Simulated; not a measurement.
## CmAs (zincblende structure)

Method: PBE with spin–orbit coupling; two-component spinors; PAW, 420 eV, Γ-centred 10×10×10 mesh, 0.05 eV Gaussian smearing. The datasets are the program's generated set soft_2.

```yaml
crystal:
  lattice:
    - [0.00000, 3.29554, 3.29554]
    - [3.29554, 0.00000, 3.29554]
    - [3.29554, 3.29554, 0.00000]
  atoms:
    - { symbol: Cm, position: [0.00000, 0.00000, 0.00000] }
    - { symbol: As, position: [0.25000, 0.25000, 0.25000] }
```

The start was a prototype's sites filled with these elements. The Crystallography Open Database lists the compound in space group Fm-3m (rock salt), so this is a trial structure.

Starting moments: Cm 7.0 μB on each such atom, all parallel. Spin axis [001] (Cartesian).

The run ends ferromagnetic, with site spin moments Cm 5.87 μB.

The pressure at this geometry is -0.6 GPa.

Which orbitals make up the states within about 0.6 eV of each band edge?

Valence edge: As 4p 68 %, Cm 6d 19 %, Cm 5f 10 %. Conduction edge: Cm 5f 85 %, Cm 6d 12 %. Shares are among the projected shells; the gap is 0.72 eV.

Density of states (tetrahedra, averaged over 0.3 eV; states/eV per cell of 2 atoms; energy in eV from the Fermi level):

```csv
E (eV),DOS
-3.70,0.0
-3.40,3.5
-3.10,6.2
-2.80,6.6
-2.50,6.3
-2.20,5.3
-1.90,2.4
-1.60,3.5
-1.30,5.0
-1.00,3.2
-0.70,1.3
-0.40,0.2
-0.10,0.0
0.20,0.0
0.50,0.8
0.80,6.7
1.10,7.1
1.40,7.2
1.70,4.5
2.00,1.8
2.30,2.3
2.60,1.9
2.90,2.6
```

Formal charges Cm³⁺, As³⁻ leave Cm³⁺ with an open 5f⁷ shell. A part-filled shell gives a gap only if something splits it: here on each such atom exchange fills one spin channel and leaves the other empty, so the half-filled shell acts almost as a closed one, and the gap is 0.72 eV.

Without a U the empty f levels lie too low, so this edge is partly the functional's doing; with a U it could pass to the Cm d band and the gap widen.

Of the 7.15 f electrons on Cm, 3.90 have j = 5/2 and 3.25 have j = 7/2, a share of 55 % in j = 5/2. Without spin–orbit coupling the share would be 6/14 = 43 %, in the jj limit 84 %, so the shell stands 29 % of the way to jj coupling; exchange, which aligns spins across both levels, holds it back.

Hund's first rule gives Cm³⁺ with 7 f electrons 7 unpaired spins, a spin moment of 7 μB; the run has 5.87 μB on Cm (Gaussian weights of 0.5 Å) and 7.15 f electrons on orthogonalised orbitals. The shortfall comes from mixing of f with neighbours' states, from spin–orbit coupling, which mixes the spin channels, and from the narrow weights.

Semilocal functionals without a U place occupied f levels too high and empty ones too low, so gaps that touch them come out too small. Site moments are of spin, integrated over Gaussian weights of 0.5 Å, which gives about a tenth less on f atoms than spheres do.

A lower state of the open shells can't be excluded.

On the Cm 5f shell the spin moment is 6.49 μB and the orbital moment 0.22 μB, parallel to it, 6.71 μB net (projected on atomic orbitals, along the moments' axis).

Time and hardware: of two timed runs behind this (inputs of 2 atoms), the shorter needed 46 s of wall time and the longer 3 min, on 2 threads (processor not recorded). Among them: PBE single point with spin-orbit coupling, 3 min. The program was a development build.
